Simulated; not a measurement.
Energies of structures of TiSi₂ at several levels, each column relative to the first row (Cmcm, oS12, AFLOW prototype A2B_oC12_63_2c_c (C49, as in ZrSi2)), in eV/atom. Geometries are relaxed with r2SCAN (plane waves to 500 eV, PAW, scalar-relativistic) unless a column says relaxed; all runs are the program, PAW (cutoffs: PBE, relaxed 420 eV). Columns compare only within themselves.

```json
[
 {"structure": "Cmcm, oS12, AFLOW prototype A2B_oC12_63_2c_c (C49, as in ZrSi2)", "r2SCAN": "0.00", "PBE, relaxed": "0.00"},
 {"structure": "Fddd, oF24, AFLOW prototype A2B_oF24_70_e_a (C54, as in TiSi2)", "r2SCAN": "+0.02", "PBE, relaxed": "___"},
 {"structure": "P6₃/mmc, hP12, AFLOW prototype AB2_hP12_194_f_ah (C14, as in MgZn2)", "r2SCAN": "+0.41", "PBE, relaxed": "___"}
]
```

Complete the blanks.


- Fddd, oF24, AFLOW prototype A2B_oF24_70_e_a (C54, as in TiSi2), PBE, relaxed: +0.01
- P6₃/mmc, hP12, AFLOW prototype AB2_hP12_194_f_ah (C14, as in MgZn2), PBE, relaxed: +0.41

At PBE, relaxed, Cmcm, oS12, AFLOW prototype A2B_oC12_63_2c_c (C49, as in ZrSi2) and Fddd, oF24, AFLOW prototype A2B_oF24_70_e_a (C54, as in TiSi2) are level within the accuracy. Against r2SCAN, PBE moves these energy differences by -0.02 to 0.00 eV/atom and the volumes by +1.3 % to +2.7 %.

1 run with a doubtful electronic state, a coarser numerical grid, an end not at rest or a source that can't be used is left out. 1 generated cell of layers, chains or molecules, poorly bound without dispersion, is left out. Each run could gain symmetry but not lose that of its start, so entries can be saddle points. C54 is the stable phase of TiSi₂ in experiment and C49 a metastable one known from thin films; the C14 cell is hypothetical. Energies are at zero temperature and pressure, without zero-point motion. The runs use different k-meshes, so differences are rounded accordingly. No spin polarisation in the result.
